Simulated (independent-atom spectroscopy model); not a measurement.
X-ray reflectivity of C / SiC / SrTiO₃

Model calculation of the specular X-ray reflectivity by Parratt recursion with Névot-Croce roughness and Henke factors; no beam divergence or background; θ is the grazing angle of incidence, not 2θ. Photon energy 10000 eV; layers from the top.

```
 layer  density (g/cm³)  thickness (nm)  roughness of its top (nm)
     C             1.94            7.93                       0.71
   SiC             2.86            12.4                       0.41
SrTiO₃             5.12       substrate                       0.17
```

```csv
θ (°),log₁₀ R
0.09,0.00
0.13,0.00
0.17,-0.01
0.21,-0.05
0.25,-0.29
0.29,-1.49
0.33,-2.10
0.37,-1.84
0.41,-2.05
0.45,-2.86
0.49,-3.49
0.53,-2.71
0.57,-2.73
0.61,-3.19
0.65,-4.05
0.69,-3.64
0.73,-3.61
0.77,-4.25
0.81,-4.52
0.85,-3.72
0.89,-3.60
0.93,-3.86
0.97,-4.69
1.01,-5.07
1.05,-4.39
1.09,-4.39
1.13,-4.65
1.17,-4.65
1.21,-4.51
1.25,-4.63
1.29,-5.21
1.33,-5.62
1.37,-4.91
1.41,-4.73
1.45,-4.85
1.49,-5.15
1.53,-5.38
1.57,-5.41
1.61,-5.50
1.65,-5.53
```

The reflectivity stays below one half from 0.29° on. Away from its ends the grid shows 7 minima deeper than 0.02 in log₁₀ R, and log₁₀ R is -5.5 at 1.65°.
